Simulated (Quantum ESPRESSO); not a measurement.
Electric field gradients in Cs$_{4}$Br$_{3}$Cl (changed cell)

```xyz
8
Lattice="7.3742 0.0000 0.0000 0.0000 7.3742 0.0000 0.0000 0.0000 7.3742" Properties=species:S:1:pos:R:3 pbc="T T T"
Cs     0.0000     0.0000     0.0000
Cl     3.6871     0.0000     0.0000
Cs     0.0000     3.6871     3.6871
Br     3.6871     3.6871     3.6871
Cs     3.6871     0.0000     3.6871
Br     0.0000     0.0000     3.6871
Cs     3.6871     3.6871     0.0000
Br     0.0000     3.6871     0.0000
```
The cell was made here from a computed Materials Project entry: one of 4 Br replaced by Cl, cell and atoms relaxed (PBE without dispersion, pw.x of a modified build of Quantum ESPRESSO, symmetry kept). The parent is CsBr in Fm-3m; whether this form has been observed was not checked. The swapped cell is a model, not a known phase. Stability against distortions was not tested.

Convention: |Vzz| is the largest principal value, η_Q = (Vxx − Vyy)/Vzz, |C_Q| = |eQVzz/h|. Cores are frozen. Cs had no test against all-electron runs. Spin–orbit coupling is left out, a limit on Cs.

Quadrupole moments taken as inputs (sizes, barn, from the tables of PySCF and pymatgen): ¹³³Cs 0.00343, ³⁵Cl 0.0817, ⁷⁹Br 0.313.

Q: What do the calculations give at each independent site (field gradients by the PAW reconstruction of the field gradient on a scalar-relativistic PBE ground state (Quantum ESPRESSO, JTH datasets), 25 Ha, k-mesh 3×3×3 through Γ)?

A: 
| site | site symmetry | Vzz (10²¹ V/m²) | η_Q | ∣C_Q∣ (MHz) |
|---|---|---|---|---|
| Cs1 (atoms 1, 5, 7) | 4/mmm | 0.55 | 0.00 | 0.046 (¹³³Cs) |
| Cl (atom 2) | m-3m | 0 | – | 0 (³⁵Cl) |
| Cs2 (atom 3) | m-3m | 0 | – | 0 (¹³³Cs) |
| Br (atoms 4, 6, 8) | 4/mmm | under 0.2 | – | under 1.5 (⁷⁹Br) |
